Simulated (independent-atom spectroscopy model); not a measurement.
**PrNiB₄: electron backscattering and penetration**

Material: PrNiB₄, density 6.285 g/cm³ (from a DFT-relaxed cell). Monte Carlo simulation with 6000 electron tracks, free-atom Dirac elastic cross sections and the Joy-Luo stopping power; no straggling, secondaries or channelling.

Beam tilt 45° from the normal.

```csv
beam (keV),backscatter coefficient,mean exit energy / beam energy,depth holding 99 % of tracks (nm),median deposition depth (nm),radius holding 90 % of exits (nm)
5,0.40,0.72,150,41,88
20,0.45,0.76,1400,380,810
25,0.45,0.75,2000,550,1200
```

Run: 1.1 s of CPU time on 1 thread of Intel(R) Xeon(R) Processor @ 2.60GHz (shared host), peak memory 0.87 GiB.
